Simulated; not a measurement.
The cell whose phonons are given is a generated cell of ZrS2: the first start was made by placing the elements on the sites of a structure type, and the end was not matched to a known phase here, so it may be hypothetical. Known forms of ZrS2 include space group No. 164.

Phonons of a relaxed structure of ZrS2 by density-functional perturbation theory (low response-accuracy setting, no LO–TO term) at Γ and zone-boundary points with q components 0 or ½ of the primitive reciprocal vectors. Level of theory: PBEsol (plane waves to 420 eV, PAW, scalar-relativistic). Γ-centred k-mesh 4×4×8, Fermi–Dirac smearing 0.05 eV. The values are rounded to 5 cm⁻¹; in metals and narrow-gap cells they move by 10 % and more with mesh and smearing.

```
ZrS2
1.0
    5.69806     0.00000     0.00000
    0.00000     6.29658     0.00000
    0.00000     0.00000     3.65354
Zr S
2 4
Direct
  0.50000   0.50000   0.50000
  0.00000   0.00000   0.00000
  0.75150   0.84190   0.50000
  0.25150   0.65810   0.00000
  0.74850   0.34190   0.00000
  0.24850   0.15810   0.50000
```

Space group Pnnm (No. 58), AFLOW prototype AB2_oP6_58_a_g (as in Fe2C).

```
q                                                             wavenumbers (cm⁻¹; i marks imaginary)
-----------  --------------------------------------------------------------------------------------
Γ                   0 (×3), 75 (×2), 90, 105, 150, 165, 175, 185, 210, 245 (×2), 285, 290, 325, 395
X (½, 0, 0)            65 (×2), 80 (×2), 115 (×2), 160 (×2), 175 (×4), 245 (×2), 315 (×2), 390 (×2)
Y (0, ½, 0)  65 (×2), 85 (×2), 110 (×2), 170 (×2), 175 (×2), 180 (×2), 245 (×2), 315 (×2), 395 (×2)
S (½, ½, 0)  50 (×2), 65 (×2), 105 (×2), 135 (×2), 170 (×2), 190 (×2), 245 (×2), 290 (×2), 380 (×2)
```

Q: What do these wavenumbers say about the structure?

A: No instability shows at these points (nothing beyond 15i cm⁻¹, the threshold used here). Other wavevectors were not sampled, so this does not prove stability.

No spin polarisation in the result.
